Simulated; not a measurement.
Relaxed candidate structures of SiSe₂:

A. Cmce (No. 64), oS24; a = 10.991 Å, b = 11.852 Å, c = 4.878 Å, α = 90.00°, β = 90.00°, γ = 90.00°; Si 8d (0.369, 0.000, 0.000); Se 8f (0.000, 0.115, 0.268); Se 8e (0.250, 0.378, 0.250)

B. Amm2 (No. 38), oS6; a = 3.361 Å, b = 6.997 Å, c = 5.780 Å, α = 90.00°, β = 90.00°, γ = 90.00°; Se 4d (0.000, 0.258, 0.486); Si 2b (0.500, 0.500, 0.391)

C. P321 (No. 150), hP9; a = b = 6.179 Å, c = 5.832 Å, α = β = 90.00°, γ = 120.00°; Se 3e (0.000, 0.309, 0.000); Se 3f (0.359, 0.359, 0.500); Si 1b (0.000, 0.000, 0.500); Si 2d (0.667, 0.333, 0.167)

D. P1 (No. 1), aP9; a = 6.3997 Å, b = 6.4839 Å, c = 6.5509 Å, α = 77.14°, β = 62.52°, γ = 87.19°

Q: Rank these by energy per atom (lowest first), as PBEsol (plane waves to 420 eV, PAW, scalar-relativistic) gives it.

A: A (reference, the lowest of these four), D (+276 meV/atom), C (+0.39 eV/atom), B (+0.56 eV/atom)

Q: Which candidates are metallic at this level, and what gaps do the others have?

A: No gap: B, C. A: 2.08 eV (no spin-orbit coupling); D: 0.79 eV (no spin-orbit coupling).

A is layered, with sheets stacked along b and held together only weakly. 4 other generated cells of layers, chains or molecules, poorly bound without dispersion, are left out. Each run could gain symmetry but not lose that of its start, so entries can be saddle points. All of these are generated cells (placed on structure types, drawn at random, substituted or restacked) that were not matched to a known phase here. The real structure of this composition may not be among these. Static energies at zero pressure. Each cell has its own k-point mesh; energy differences are given only to the digits this allows. No spin polarisation in the result. Without a van der Waals term the distances between weakly bound units are poorly fixed. Gaps of cells over 8 atoms come from the SCF mesh and high-symmetry points alone.
